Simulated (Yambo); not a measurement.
SiO$_{2}$: lowest vertical excitons

```
SiO2
1.0
   -4.36723     4.36723     2.50191
    4.36723    -4.36723     2.50191
    4.36723     4.36723    -2.50191
O Si
8 4
Direct
  0.24407   0.26668   0.43479
  0.19072   0.75593   0.02261
  0.83189   0.80928   0.56521
  0.73332   0.16811   0.97739
  0.67161   0.96385   0.30022
  0.62861   0.32839   0.29224
  0.66363   0.37139   0.69978
  0.03615   0.33637   0.70776
  0.59130   0.44374   0.49800
  0.90670   0.40870   0.85244
  0.94574   0.09330   0.50200
  0.55626   0.05426   0.14756
```

The geometry is that of Materials Project entry mp-554151, symmetrised and not relaxed again.

BSE in Yambo on PBEsol (Quantum ESPRESSO, PseudoDojo norm-conserving, 84 Ry, without SOC) bands: 4×4×4 mesh, 16 valence and 7 conduction bands, static screening with 102 bands and a 3 Ry block, scissor 2.92 eV, Tamm-Dancoff; field along x.

| state | energy (eV) | states within 2 meV | relative strength | class | main transitions |
|---|---|---|---|---|---|
| 1 | 7.51 | 1 | < 0.01 | dark | VB → CB (74 %) |
| 2 | 7.65 | 1 | < 0.01 | dark | VB−1 → CB (64 %) |
| 3 | 7.81 | 1 | < 0.01 | dark | several band pairs |
| 4 | 7.99 | 1 | < 0.01 | dark | VB−3 → CB (63 %) |
| 5 | 8.14 | 2 | 1.00 | dark | several band pairs |
| 6 | 8.24 | 1 | < 0.01 | dark | VB → CB (90 %) |
| 7 | 8.41 | 1 | < 0.01 | dark | VB−1 → CB (87 %) |
| 8 | 8.45 | 2 | 0.69 | dark | several band pairs |

These are vertical excitations (zero momentum). The direct quasiparticle gap on this mesh is 8.80 eV; counted from there, state 1 is bound by 1.29 eV. Convergence with the mesh was not shown.

Spin singlets only. Strengths are relative to the strongest of the lowest states of this run; strong means a line over 3 % of the spectrum's maximum, dark under 0.03 %. Absolute energies carry the error of the G0W0 scissor, whose convergence isn't established; the long-wavelength screening was taken along (1,1,1) although the crystal is anisotropic.

This is not the ordinary phase of the substance; no match was found in the copy of COD used, and its stability was not checked.
